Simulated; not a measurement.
AlOs:
```xyz
2
Lattice="2.9925 0.0000 0.0000 0.0000 2.9925 0.0000 0.0000 0.0000 2.9925" Properties=species:S:1:pos:R:3 pbc="T T T"
Al     1.4963     1.4963     1.4963
Os     0.0000     0.0000     0.0000
```

Relaxed with PBEsol. Special points in fractions of this cell's reciprocal vectors: Γ (0.000, 0.000, 0.000); X (0.000, 0.500, 0.000); M (0.500, 0.500, 0.000); R (0.500, 0.500, 0.500).

Task: List the band energies nearest the Fermi level at these points for PBEsol with spin–orbit coupling in a plane-wave PAW code.

Result: In eV from the Fermi level; about four levels below and three above (degenerate sets whole), none deeper than 8.9 eV; points with the same levels are listed once.

| k | below | above |
|---|---|---|
| Γ | -4.36 -4.36 -4.36 -4.36 | 0.14 0.14 0.14 0.14 |
| X | -2.15 -2.15 -1.75 -1.75 | 0.75 0.75 2.58 2.58 |
| M | -1.57 -1.57 -1.24 -1.24 | 2.12 2.12 4.41 4.41 |
| R | -5.48 -5.48 -5.48 -5.48 -5.18 -5.18 | 2.07 2.07 2.12 2.12 |

Space group Pm-3m (CsCl type). A made-up cell: these elements were put on the sites of a structure type; the Crystallography Open Database copy checked does not list it. Its standing as an ambient phase is unchecked. Symmetry was held in the PBEsol relaxation; of distortions, only those at the zone centre were tested. The run is not spin-polarised.

Potentials: the earlier of the program's two PAW sets. The files were generated under PBE; for other functionals the program regenerates the frozen cores, and for LDA and PBEsol the local potential too.
